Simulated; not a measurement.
Ga2OS2:
```yaml
crystal:
  lattice:
    - [3.40968, 0.00000, 0.00000]
    - [-1.70484, 2.95287, 0.00000]
    - [0.00000, 0.00000, 38.00000]
  atoms:
    - { symbol: O, position: [0.33333, 0.66667, 0.42625] }
    - { symbol: Ga, position: [0.66667, 0.33333, 0.43977] }
    - { symbol: S, position: [0.66667, 0.33333, 0.49942] }
    - { symbol: Ga, position: [0.00000, 0.00000, 0.54033] }
    - { symbol: S, position: [0.33333, 0.66667, 0.57375] }
```
Free-standing layer in the xy plane with vacuum along z and no interaction between images.

Relaxed with PBE.

Decompose the optical modes at Γ and say which are infrared and Raman allowed.

Point group 3m: 4A1 + 4E. Infrared: A1, E. Raman: A1, E.

Assign frequencies (DFPT, DFT-PBE with PAW potentials).

E 34, E 149, A1 150, E 246, A1 279, E 326, A1 359, A1 388 cm⁻¹.

Space group P3m1 (polar In2Se3 (zinc-blende-like, planes O-Ga-S-Ga-S)-type). The layer was typed in or built on a layer type; whether it exists free-standing was not checked. The PBE relaxation kept the symmetry of its start; whether a distortion lowers the energy is not shown. As this level gives no gap, phonon frequencies hold no LO–TO term and depend on the k-mesh and smearing (Fermi–Dirac, 0.1 eV here).

Potentials: the later of the program's two PAW sets.
